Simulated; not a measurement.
An input for a plane-wave PAW code:

```yaml
crystal:
  lattice:
    - [-1.4800566811, 2.6868631684, 4.154771438]
    - [1.4800566811, -2.6868631684, 4.154771438]
    - [1.4800566811, 2.6868631684, -4.154771438]
  atoms:
    - { symbol: Ac, position: [0.0, 0.0, 0.0] }
    - { symbol: Re, position: [0.635974346, 0.635974346, 0.0] }
    - { symbol: Re, position: [0.364025654, 0.364025654, 0.0] }
basis:
  ecutwfc: 600
  ecutrho_ratio: 5
kpoints:
  mp_grid: { grid: [12, 12, 12] }
hamiltonian:
  xc: pbesol
scf:
  occupations: { method: gaussian, width: 0.05 }
output:
  forces: true
  stress: true
  eigenvalues: true
relax:
  f_tol: 0.01
  max_steps: 40
  cell: { stress_tol: 0.1, fix: [volume] }
```

The cell came from substitution into a structure type; no database entry of this phase was matched, which doesn't show that none exists.

Output, machine lines left out:

```
Pseudopotentials: kind: paw
Pseudopotential: Ac, paw, valence charge 21, recommended cutoff 590 eV (normal), Ac.paw
Pseudopotential: Re, paw, valence charge 15, recommended cutoff 420 eV (normal), Re.paw
Crystal: 3 atoms, lattice volume = 66.089 Å³
Basis set: ecut = 600 eV, 2215 PW (Γ), exchange–correlation on 96×96×96 points (8 copies of the dense FFT grid, shifted against one another)
Bands: 31, of which v1, the nominal top of the filled ones, is band 26 counted from 1 (25 counted from 0)
Symmetry: 8 space group operations
Space group: Immm (ITA 71), of the structure as read, at distance tolerance 4.0e-5 Å
k-points: 280 of 1728
Initial density: superposition of atomic densities (chi_scale 0.1, normalization cell, long waves kept (reshape's long-wave potential 0.00 eV rms))
Initial wavefunctions: pseudopotential atomic-orbital guess
Functional: x = pbesol(κ = 0.804, μ = 0.12346), c = pbesol(β = 0.046)
```

```
SCF iter   1: F=—  HF=-37333.384384 eV  |F-HF|=—  |Δ(HF+E_count)|=         —  Δρ=1.24e-1  dr2=2.82e1  ethr=3.10e-3  ⟨swp⟩=10.7  Hψ=47022  notcnv=0
SCF iter   2: F=—  HF=-37329.689169 eV  |F-HF|=—  |Δ(HF+E_count)|=    3.70e0  Δρ=5.42e-2  dr2=5.32e0  ethr=3.10e-3  ⟨swp⟩=4.4  Hψ=21247  notcnv=0  defer=268
SCF iter   3: F=—  HF=-37328.850577 eV  |F-HF|=—  |Δ(HF+E_count)|=   8.39e-1  Δρ=1.15e-2  dr2=8.03e-2  ethr=3.10e-3  ⟨swp⟩=4.2  Hψ=16776  notcnv=0  defer=257
SCF iter   4: F=—  HF=-37328.830755 eV  |F-HF|=—  |Δ(HF+E_count)|=   1.98e-2  Δρ=2.35e-3  dr2=3.31e-3  ethr=1.57e-4  ⟨swp⟩=3.2  Hψ=15592  notcnv=0  defer=255
SCF iter   5: F=—  HF=-37328.830267 eV  |F-HF|=—  |Δ(HF+E_count)|=   4.88e-4  Δρ=5.37e-4  dr2=1.59e-4  ethr=6.48e-6  ⟨swp⟩=2.4  Hψ=12246  notcnv=0  defer=253
SCF iter   6: F=—  HF=-37328.830256 eV  |F-HF|=—  |Δ(HF+E_count)|=   1.09e-5  Δρ=1.03e-4  dr2=7.58e-6  ethr=3.12e-7  ⟨swp⟩=2.2  Hψ=11584  notcnv=0  defer=252
SCF iter   7: F=—  HF=-37328.830218 eV  |F-HF|=—  |Δ(HF+E_count)|=   3.76e-5  Δρ=2.04e-5  dr2=3.18e-7  ethr=1.49e-8  ⟨swp⟩=2.0  Hψ=12208  notcnv=0  defer=252
SCF iter   8: F=-37328.830218 eV  HF=-37328.830218 eV  |F-HF|=7.22e-9  |Δ(HF+E_count)|=   2.41e-8  Δρ=4.26e-6  dr2=1.70e-8  ethr=1.96e-10  ⟨swp⟩=12.0  Hψ=51533  notcnv=0
SCF 1 converged in 8 iterations: F = -37328.830218 eV  dr2 = 1.70e-8
relax step   1: F+E_penalty+E_count = -37328.83021840 eV  Δ(F+E_penalty+E_count) = +0.000e0 eV  max|allowed force component| = 3.163e-2 eV/Å  Δτ_max = 0.0000 Å  P = -0.059 GPa  Ω = 66.089 Å³  fix = [volume]  reactions: volume -0.059 GPa  (8 SCF iters, dr2 threshold 1.00e-7 eV, accepted)
...
SCF 2 converged in 6 iterations: F = -37328.830275 eV  dr2 = 1.46e-10
SCF 3 converged in 6 iterations: F = -37328.830406 eV  dr2 = 6.83e-11
...
SCF iter   5: F=-37328.830406 eV  HF=-37328.830406 eV  |F-HF|=7.28e-12  |Δ(HF+E_count)|=  7.28e-12  Δρ=1.64e-8  dr2=1.42e-13  ethr=1.00e-12  ⟨swp⟩=1.0  Hψ=8680  notcnv=0
SCF iter   6: F=-37328.830406 eV  HF=-37328.830406 eV  |F-HF|=0.00e0  |Δ(HF+E_count)|=  7.28e-12  Δρ=4.50e-9  dr2=5.39e-15  ethr=1.00e-12  ⟨swp⟩=1.0  Hψ=8680  notcnv=0
SCF iter   7: F=-37328.830406 eV  HF=-37328.830406 eV  |F-HF|=2.18e-11  |Δ(HF+E_count)|=  7.28e-12  Δρ=2.11e-9  dr2=1.32e-15  ethr=1.00e-12  ⟨swp⟩=1.8  Hψ=20403  notcnv=0
SCF 4 converged in 7 iterations: F = -37328.830406 eV  dr2 = 1.32e-15
```

```
SCF converged after 7 iterations
Free energy (F): -37328.830406 eV
E sigma→0 (E₀):  -37328.828310 eV
Entropy (-TS):   -0.004191 eV (-1.397 meV/atom)
Fermi energy:    18.962505 eV
--- Forces (eV/Å), atoms counted from 1 ---
  atom   1  Ac     0.00000000     0.00000000     0.00000000
  atom   2  Re     0.00000000     0.00000000    -0.00179301
  atom   3  Re     0.00000000     0.00000000     0.00179301
--- Stress (GPa, compression-positive) ---
       -0.131460       0.000000       0.000000
        0.000000      -0.130976       0.000000
        0.000000       0.000000      -0.140373
  P = ⅓ Tr σ = -0.1343 GPa (-1.343 kbar)
--- Band table (eV; the first three rows and the last of 280) ---
  k-point 0: bands = ["-60.9818", "-60.7850", "-54.4912", "-54.4510", "-54.3870", "-54.3669", "-54.3603", "-23.9072", "-22.7785", "-22.5868", "-22.5847", "-22.3838", "-22.1943", "-15.9812", "3.8406", "3.9877", "7.1283", "11.8958", "15.2843", "15.9758", "16.3480", "16.5097", "16.6795", "17.8124", "18.6313", "18.7280", "19.2757", "19.4692", "20.4550", "20.9877", "21.5861"]
  k-point 1: bands = ["-60.9808", "-60.7841", "-54.4888", "-54.4515", "-54.3876", "-54.3669", "-54.3602", "-23.9045", "-22.7776", "-22.6066", "-22.5838", "-22.4035", "-22.1931", "-15.9317", "3.9004", "4.0332", "6.5243", "12.1714", "15.3323", "16.0122", "16.4738", "16.5384", "16.6046", "17.4152", "18.5148", "19.2165", "19.3142", "19.9952", "20.2969", "20.8746", "21.6731"]
  k-point 2: bands = ["-60.9781", "-60.7817", "-54.4823", "-54.4530", "-54.3890", "-54.3668", "-54.3597", "-23.8972", "-22.7751", "-22.6659", "-22.5755", "-22.4569", "-22.1900", "-15.7933", "4.0660", "4.1723", "5.1687", "12.8634", "15.3778", "16.0384", "16.0901", "16.4819", "16.9209", "17.2443", "18.2720", "19.0899", "19.9422", "20.1433", "20.6858", "21.5035", "21.7672"]
  k-point 279: bands = ["-60.9805", "-60.7864", "-54.4912", "-54.4510", "-54.3870", "-54.3669", "-54.3603", "-23.8979", "-22.8128", "-22.5914", "-22.5519", "-22.3769", "-22.2092", "-15.9688", "3.6464", "3.9998", "7.1367", "13.3244", "14.7218", "15.1912", "15.2421", "16.0137", "17.5583", "17.9932", "19.3210", "19.5397", "19.7344", "19.7733", "20.3194", "21.0405", "21.3789"]
--- Relaxed structure (3 steps of the walk, 3 accepted, 1 SCFs on fresh bases) ---
  F+E_penalty+E_count = -37328.83040561 eV   max|allowed force component| = 1.793e-3 eV/Å   (the final SCF, on the basis selected at the relaxed cell)
  cell:  # Å, volume = 66.0893 Å³
    - [-1.47910, 2.68437, 4.16132]
    - [1.47910, -2.68437, 4.16132]
    - [1.47910, 2.68437, -4.16132]
  atoms:
    - { symbol: Ac, position: [0.00000, 0.00000, 0.00000] }
    - { symbol: Re, position: [0.63594, 0.63594, 0.00000] }
    - { symbol: Re, position: [0.36406, 0.36406, 0.00000] }
```

In short (PBEsol): energy lowered by 0.1 meV/atom, pressure -0.1 GPa, gap on the mesh zero (metallic).

For elements this heavy, spin–orbit coupling would shift levels and gaps; it isn't included here.

Timing: the PBEsol fixed-volume relaxation behind this (3 atoms in its input) took 75 s of wall time on 4 threads (processor not recorded). The program was a development build.
